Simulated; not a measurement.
BeAlNO in space group P3m1 (No. 156; Al on 1b, Be on 1c, O on 1b, N on 1c) under volume change, DFT-PBEsol with PAW potentials, shape and atoms relaxed at each volume.

| V (Å³/atom) | E − E(relaxed) (meV/atom) | P (GPa) | gap on the k-mesh (eV) |
|---|---|---|---|
| 8.163 | ? | ? | ? |
| 8.432 | 21.5 | 13.42 | 4.77 |
| 8.701 | 5.1 | 6.23 | 4.57 |
| 8.970 | 0.0 | 0.00 | 4.38 |
| 9.239 | 4.6 | -5.40 | 4.19 |
| 9.508 | 17.7 | -10.08 | 4.02 |
| 9.777 | ? | ? | ? |

Q: What belongs in the gaps?

A: 
- 9.777, E − E(relaxed) (meV/atom): 38.1
- 9.777, P (GPa): -14.14
- 9.777, gap on the k-mesh (eV): 3.85
- 8.163, E − E(relaxed) (meV/atom): 50.8
- 8.163, P (GPa): 21.72
- 8.163, gap on the k-mesh (eV): 4.98

Q: What does a third-order Birch–Murnaghan fit give for V₀, B₀ and B′?

A: V₀ = 8.97 Å³/atom, B₀ = 193 GPa, B′ = 3.8.

Q: How does the gap respond to pressure near equilibrium?

A: dE_g/d ln V ≈ -6.3 eV, so dE_g/dP = −(dE_g/d ln V)/B₀ ≈ 33 meV/GPa (for the gap sampled on this mesh).

The start of the workflow was typed in or built on a structure type; neither database checked (COD, Materials Project) lists it. Whether it is the stable phase at ambient conditions was not checked. Symmetry was held in the PBEsol relaxation; its stability against distortions is not shown here.

Potentials: the earlier of the program's two PAW sets. The files were generated under PBE; for other functionals the program regenerates the frozen cores, and for LDA and PBEsol the local potential too.
